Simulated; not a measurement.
# From formation energies to a reaction energy: LaBe

Level of theory: DFT PBE, scalar-relativistic, plane waves, PAW. All cells share a 420 eV cutoff and Γ-centred k meshes spaced at most about 0.3 Å⁻¹ (about 0.25 or finer for metals, 2π included). No spin polarisation.

Energies over the elements count from the elements' standard structures at the same level, with no fitted energy shifts.

Temperature and zero-point effects are left out.

A trial structure of LaBe (reached from: NiTe type (R-3m); relaxed: space group R-3m (No. 166), a = 3.674 Å, c = 24.783 Å) has a formation energy of 0.499 eV/atom. At its composition the lowest mixture among the elements and 1 reference phase computed alike (others may be missing) consists of these:

```
         phase             source  ΔE_f (eV/atom)
    La (solid)            element           0.000
LaBe13 (Fm-3c)  Materials Project          -0.131
```

**Question.** Write the balanced decomposition and find its energy per atom, per formula unit and per mole of formula units.

**Answer.** Balancing La and Be gives 13 LaBe → 12 La + LaBe13. The left side holds 26 atoms, and the products take 12/26 (La) and 14/26 (LaBe13) of them. The mixture therefore lies at 12/26 × (0.000) + 14/26 × (-0.131) = -0.071 eV/atom. The reaction energy is -0.071 − (0.499) = -0.570 eV/atom. Times 2 atoms that is -1.140 eV per LaBe, and times 96.485 it is -110 kJ per mole of LaBe. Decomposition is downhill, so the trial structure is unstable against this mixture.
